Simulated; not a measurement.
The relaxed structure here is a generated cell of ZnCu: the first start was made by placing the elements on the sites of a structure type, and the end was not matched to a known phase here, so it may be hypothetical. Known forms of ZnCu include space group No. 221.

One starting cell of ZnCu (a generated cell, ZnCu built in the AFLOW prototype AB_oI4_44_a_b (as in GaAs)) was relaxed twice with the program (plane waves, PAW, scalar-relativistic): with PBEsol at 420 eV and with PBE at 420 eV. The PBEsol result:

```
CELL_PARAMETERS angstrom
     -1.26203     2.14769     2.49630
      1.26203    -2.14769     2.49630
      1.26203     2.14769    -2.49630
ATOMIC_POSITIONS crystal
  Cu 0.00000 0.00000 0.00000
  Zn 0.50000 0.50000 0.00000
```

| quantity | PBEsol | PBE |
|---|---|---|
| space group | Immm | Immm |
| volume (Å³/atom) | 13.53 | … |
| a (Å) | 2.524 | … |
| b (Å) | 4.295 | … |
| c (Å) | 4.993 | … |
| gap (eV, no spin-orbit coupling) | 0.00 | … |

Problem. What does PBE give for the same quantities?

Solution. 
- volume (Å³/atom), PBE: 14.45
- a (Å), PBE: 2.571
- b (Å), PBE: 4.364
- c (Å), PBE: 5.152
- gap (eV, no spin-orbit coupling), PBE: 0.00

Both levels end in the same structure; PBE's volume is 6.8 % larger. Neither column is exact.

No spin polarisation in the result.

The run could not lower the symmetry of its start; a shaken copy of this end point relaxes with PBEsol to I4₁/amd (No. 141), 0.25 eV/atom lower.

The program is a first-principles code.
